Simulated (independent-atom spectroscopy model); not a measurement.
# Rb₂NiO₂: ion backscattering

Material: Rb₂NiO₂, density 3.809 g/cm³ (from a cell in the Crystallography Open Database). Simulated ion backscattering from a thin film (Rutherford cross sections with L'Ecuyer screening, mean atomic weights, no energy loss or resonances); ideal resolution, and atoms about as light as the ion give no peak.

Input settings:

```yaml
task: "rbs"
elements: ["Rb", "Ni", "O"]
counts: [2, 1, 2]
density: 3.809   # g/cm^3
ion: "H"
ion_energy: 0.3   # MeV
scattering_angle: 120   # deg
```

Conditions: 0.3 MeV ¹H ions, scattering angle 120°.

```
energy (keV)  assignment  relative intensity  kinematic factor  cross section (b/sr)
       248.3           O                 4.7            0.8277                  1.63
       284.9          Ni                28.8            0.9498                  19.8
       289.6          Rb               100.0            0.9653                  34.3
```

**Question.** How do the shares of the listed intensity compare with the atomic fractions?

**Answer.** Rb: 74.9 % of the intensity, 40.0 % of the atoms; Ni: 21.6 % of the intensity, 20.0 % of the atoms; O: 3.5 % of the intensity, 40.0 % of the atoms. The Rutherford cross section grows roughly as Z².
